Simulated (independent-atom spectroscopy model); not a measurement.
X-ray fluorescence of Na₃FeO₃

Material: Na₃FeO₃, density 3.054 g/cm³ (from a DFT-relaxed cell). Simulated primary fluorescence of a thick homogeneous sample (Sherman equation, xraylib cascade cross sections); no secondary enhancement or detector response. Only a fixed set of main lines is modelled (Kα, Kβ; from Sc Lℓ, Lη, Lα, Lβ1-4,6,15, Lγ1-3; from Gd Mα and Mβ, which are rough), and Siegbahn partners within 80 eV are merged at their weighted mean. Lines under 1 keV or 0.3 % are left out.

Conditions: 22.163 keV photons, incidence 90°, take-off 30° from the surface.

| energy (keV) | assignment | relative intensity | depth (μm) |
| --- | --- | --- | --- |
| 6.400 | Fe Kα1,2 | 100.0 | 29 |
| 7.058 | Fe Kβ1,3 | 17.4 | 38 |

The depth is the 1/e sampling depth of each line in this geometry.

No peak is listed for Na, O: its lines are not excited, lie outside the range or fall under the cut.
